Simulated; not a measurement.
A: CdSiP₂ (chalcopyrite), a = b = 5.6944 Å, c = 10.4816 Å, α = β = γ = 90.00°
B: AlN (wurtzite), a = 3.1067 Å, b = 3.1067 Å, c = 4.9785 Å, α = 90.00°, β = 90.00°, γ = 120.00°
C: Zr (hcp, Mg type), a = 3.246 Å, b = 3.246 Å, c = 5.151 Å, α = 90.00°, β = 90.00°, γ = 120.00°

Scan: energy against volume (even scaling of the relaxed cell, symmetry kept). All come from one method, each on a k mesh of its own. All were relaxed with their symmetry unable to fall. Relaxed CdSiP2 has the space group of a phase filed in the COD or a table of measured cells, and wasn't matched to it further. Zr is run without spin polarisation.

Task: Order them by bulk modulus at fixed cell shape (fitted) (highest first) at the level r2SCAN (plane waves to 500 eV, PAW, scalar-relativistic).

Result: B (211 GPa), C (95.6 GPa), A (82.9 GPa)

(A scan under strain: stresses follow from slopes of the energy per volume, elastic moduli from its curvatures.)
